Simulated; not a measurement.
A plane-wave DFT run (scalar-relativistic PAW potentials unless the input names others): input and command.

```yaml
crystal:
  lattice:
    - [-2.0649669393, 2.0649669393, 7.979422162]
    - [2.0649669393, -2.0649669393, 7.979422162]
    - [2.0649669393, 2.0649669393, -7.979422162]
  atoms:
    - { symbol: Zr, position: [0.0, 0.5, 0.5] }
    - { symbol: Zr, position: [0.5, 0.0, 0.5] }
    - { symbol: Zr, position: [0.3225499311, 0.3225499311, 0.0] }
    - { symbol: Zr, position: [0.6774500689, 0.6774500689, 0.0] }
    - { symbol: Sb, position: [0.1384108187, 0.1384108187, 0.0] }
    - { symbol: Sb, position: [0.8615891813, 0.8615891813, 0.0] }
basis:
  ecutwfc: 500
kpoints:
  mp_grid: { grid: [12, 12, 12] }
hamiltonian:
  xc: PBE-sol
scf:
  occupations: { method: gaussian, width: 0.1 }
  max_iter: 50
output:
  forces: true
  eigenvalues: true
  stress: true
```

```bash
dft run input.yaml --threads 4 --pin off --max-ram 10240MiB --backend cpu --events-out ev --progress --plain --runs-dir out
```

Task: What is wrong with this input?

Result: The program refuses it, because of an unknown functional (hamiltonian.xc: "r2scan" → "PBE-sol"; the functional meant is spelt pbesol). With the sound run's settings it is accepted.

Abridged log:
```
Error: YAML parse error: error: line 18 column 7: hamiltonian.xc: unknown variant `PBE-sol`, expected one of `lda`, `lda-pw`, `pw92`, `pbe`, `pbesol`, `rpbe`, `revpbe`, `blyp`, `pbe0`, `revpbe0`, `b3lyp`, `b3lyp5`, `hse06`, `wpbeh`, `hiss`, `lc_wpbe`, `cam_b3lyp`, `hf`, `r2scan`, `r2scanh`, `r2scan0`, `r2scan50`
  --> <input>:18:7
   |
16 |   mp_grid: { grid: [12, 12, 12] }
17 | hamiltonian:
18 |   xc: PBE-sol
   |       ^ hamiltonian.xc: unknown variant `PBE-sol`, expected one of `lda`, `lda-pw`, `pw92`, `pbe`, `pbesol`, `rpbe`, `revpbe`, `blyp`, `pbe0`, `revpbe0`, `b3lyp`, `b3lyp5`, `hse06`, `wpbeh`, `hiss`, `lc_wpbe`, `cam_b3lyp`, `hf`, `r2scan`, `r2scanh`, `r2scan0`, `r2scan50`
19 | scf:
20 |   occupations: { method: gaussian, width: 0.1 }
   |
```